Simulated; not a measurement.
GaAs:
```xyz
4
Lattice="3.9883 0.0000 0.0000 -1.9941 3.4540 0.0000 0.0000 0.0000 6.5728" Properties=species:S:1:pos:R:3 pbc="T T T"
Ga     0.0000     2.3026     0.0001
Ga     1.9941     1.1513     3.2865
As     0.0000     2.3026     2.4581
As     1.9941     1.1513     5.7446
```

Relaxed with PBEsol. Special points in fractions of this cell's reciprocal vectors: Γ (0.000, 0.000, 0.000); M (0.500, 0.000, 0.000); K (0.333, 0.333, 0.000); A (0.000, 0.000, 0.500); L (0.500, 0.000, 0.500); H (0.333, 0.333, 0.500).

Question: List the band energies nearest the valence-band maximum at these points for the unnamed program at the PBEsol with spin–orbit coupling level (PAW).

Answer: In eV from the valence-band maximum; about four levels below and three above (degenerate sets whole), none deeper than 8.9 eV; points with the same levels are listed once.

```
k                          below                above
-  -----------------------------  -------------------
Γ          -0.10 -0.10 0.00 0.00  0.32 0.32 0.52 0.52
M        -2.59 -2.59 -1.34 -1.34  1.11 1.11 2.13 2.13
K  -3.23 -3.23 -3.21 -2.96 -2.96       1.99 1.99 4.42
A        -0.73 -0.73 -0.73 -0.73  1.26 1.26 1.26 1.26
L        -2.21 -2.21 -2.21 -2.21  1.09 1.09 1.09 1.09
H        -1.90 -1.90 -1.86 -1.86  1.86 1.86 1.89 1.89
```

Space group P6_3mc (wurtzite). The workflow started from a Materials Project entry (that database holds measured and hypothetical structures alike); the Crystallography Open Database copy checked does not list it. It is not the phase usual at ambient conditions (space group No. 216). The cell was relaxed with PBEsol under the symmetry of its start; its stability against distortions is not shown here.

Potentials: the later of the program's two PAW sets.
